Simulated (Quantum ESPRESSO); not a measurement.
Quadrupole interaction in SrZrO₃

```
SrZrO3
1.0
   -2.88483     2.88483     4.18429
    2.88483    -2.88483     4.18429
    2.88483     2.88483    -4.18429
Sr Zr O
2 2 6
Direct
  0.75000   0.25000   0.50000
  0.25000   0.75000   0.50000
  0.00000   0.00000   0.00000
  0.50000   0.50000   0.00000
  0.19177   0.69177   0.88354
  0.80823   0.30823   0.11646
  0.69177   0.80823   0.50000
  0.30823   0.19177   0.50000
  0.25000   0.25000   0.00000
  0.75000   0.75000   0.00000
```
Geometry: a computed entry of the Materials Project; it was not checked against measured cells. It is SrZrO3 in I4/mcm; whether this form has been observed was not checked. Stability against distortions was not tested. The run has no spin polarisation.

Principal values are ordered |Vxx| ≤ |Vyy| ≤ |Vzz|, η = (Vxx − Vyy)/Vzz, and C_Q = eQVzz/h is given by its size. Cores are frozen. Against all-electron runs on small test molecules, this scheme's |Vzz| missed by −2 to +6 % on O. Sr had no test against all-electron runs. Static lattice: thermal averaging is not included.

Quadrupole moments taken as inputs (sizes, barn, from the tables of PySCF and pymatgen): ⁸⁷Sr 0.305, ⁹¹Zr 0.176, ¹⁷O 0.0256.

### Question
What do the calculations give at each independent site (field gradients by the PAW reconstruction of the field gradient on a scalar-relativistic PBE ground state (a modified build of Quantum ESPRESSO, JTH datasets), 22.5 Ha, k-mesh 6×6×6 through Γ)?

### Answer
| site | site symmetry | Vzz (a.u.) | η_Q | ∣C_Q∣ (MHz) |
|---|---|---|---|---|
| Sr (atoms 1, 2) | -42m | -0.717 | 0.00 | 51.4 (⁸⁷Sr) |
| Zr (atoms 3, 4) | 4/m | under 0.02 | – | under 0.83 (⁹¹Zr) |
| O1 (atoms 5, 6, 7, 8) | m2m | 0.129 | 0.82 | 0.78 (¹⁷O) |
| O2 (atoms 9, 10) | 422 | -0.213 | 0.00 | 1.28 (¹⁷O) |
